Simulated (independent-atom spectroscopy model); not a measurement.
## X-ray fluorescence of BI₃

Material: BI₃, density 4.172 g/cm³ (from a cell in the Crystallography Open Database). Simulated primary fluorescence of a thick homogeneous sample (Sherman equation, xraylib cascade cross sections); no secondary enhancement or detector response. Only a fixed set of main lines is modelled (Kα, Kβ; from Sc Lℓ, Lη, Lα, Lβ1-4,6,15, Lγ1-3; from Gd Mα and Mβ, which are rough), and Siegbahn partners within 80 eV are merged at their weighted mean. Lines under 1 keV or 0.3 % are left out.

Input settings:

```yaml
task: "xrf"
elements: ["B", "I"]
counts: [1, 3]
density: 4.172   # g/cm^3
photon_energy: 12.0   # keV
incidence_angle: 45   # deg
take_off_angle: 45   # deg
```

Conditions: 12 keV photons, incidence 45°, take-off 45° from the surface.

```csv
energy (keV),assignment,relative intensity,depth (μm)
3.485,I Lℓ,3.0,2.9
3.780,I Lη,1.5,3.4
3.936,"I Lα1,2",100.0,3.7
4.221,I Lβ1,64.7,4.2
4.292,"I Lβ3,4",34.8,4.3
4.371,I Lβ6,0.99,4.5
4.508,"I Lβ2,15",18.2,4.8
4.803,I Lγ1,4.9,2.2
5.065,"I Lγ2,3",3.3,1.9
```

The depth is the 1/e sampling depth of each line in this geometry.

No peak is listed for B: its lines are not excited, lie outside the range or fall under the cut.
